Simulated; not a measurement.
The cell whose phonons are given is a generated cell of S: the first start was made by placing the elements on the sites of a structure type, and the end was not matched to a known phase here, so it may be hypothetical.

Phonons of a relaxed structure of S by density-functional perturbation theory (low response-accuracy setting, no LO–TO term) at Γ and zone-boundary points with q components 0 or ½ of the primitive reciprocal vectors. Calculation: r2SCAN (plane waves to 500 eV, PAW, scalar-relativistic). Γ-centred k-mesh 18×18×18, Fermi–Dirac smearing 0.05 eV. The values are rounded to 5 cm⁻¹; in metals and narrow-gap cells they move by 10 % and more with mesh and smearing.

```
CELL_PARAMETERS angstrom
      2.57321     0.00000     0.00000
      0.00000     2.57321     0.00000
      0.00000     0.00000     2.57321
ATOMIC_POSITIONS crystal
  S  0.00000 0.00000 0.00000
```

Space group Pm-3m (No. 221), simple cubic type.

```
q            wavenumbers (cm⁻¹; i marks imaginary)
-----------  -------------------------------------
Γ                                           0 (×3)
X (½, 0, 0)                          140, 160 (×2)
M (½, ½, 0)                          230, 275 (×2)
R (½, ½, ½)                               380 (×3)
```

No instability shows at these points (nothing beyond 15i cm⁻¹, the threshold used here). Other wavevectors were not sampled, so this does not prove stability.

No spin polarisation in the result.
